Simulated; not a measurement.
**Polymorphs of Zn**

15 relaxations of Zn ended in 8 distinct structures. All values below come from r2SCAN (plane waves to 500 eV, PAW, scalar-relativistic).

```csv
#,space group,Pearson,type,E − E(lowest) (eV/atom),V (Å³/atom),coordination,runs ending here
1,P6₃/mmc,hP2,hcp (Mg type),0.00,14.72,Zn 6+6,3
2,P6₃/mmc,hP4,"AFLOW prototype A_hP4_194_ac (A3', as in La)",0.03,14.21,–,1
3,Fm-3m,cF4,fcc (Cu type),0.03,14.30,Zn 12 (cuboctahedral),4
4,Pm-3n,cP8,–,0.04,14.50,–,1
5,Pa-3,cP8,–,0.05,14.57,–,1
6,Im-3m,cI2,bcc (W type),0.10,14.41,Zn 8 (cubic)+6,3
7,I4₁/amd,tI4,–,0.24,16.44,–,1
8,Fd-3m,cF8,diamond type,0.56,23.01,Zn 4 (tetrahedral),1
```

Coordination numbers (neighbours up to the widest gap in distance over summed covalent radii, below 1.35; n+m marks a second, longer set). All are gapless at this level. P6₃/mmc, hP2, hcp (Mg type) is the lowest of the structures calculated here.

Space group P6₃/mmc (No. 194); a = 2.5807 Å, b = 2.5807 Å, c = 5.1052 Å, α = 90.00°, β = 90.00°, γ = 120.00°

| atom | site | symmetry | x | y | z |
|---|---|---|---|---|---|
| Zn | 2d | -6m2 | 0.6667 | 0.3333 | 0.2500 |

Each run could gain symmetry but not lose that of its start, so entries can be saddle points. From databases, or of a type measured for this composition: P6₃/mmc, hP2, hcp (Mg type); the others are generated cells (placed on structure types, drawn at random, substituted or restacked) that were not matched to a known phase here. Static energies at close to zero mean pressure. The hcp cell keeps a residual stress on its final k-point mesh (0.7 GPa of compression in the plane, 1.2 GPa of tension along c), so its a is somewhat too short and its c too long for this level; zinc is soft along c. Each cell has its own k-point mesh; energy differences are given only to the digits this allows. No spin polarisation in the result.
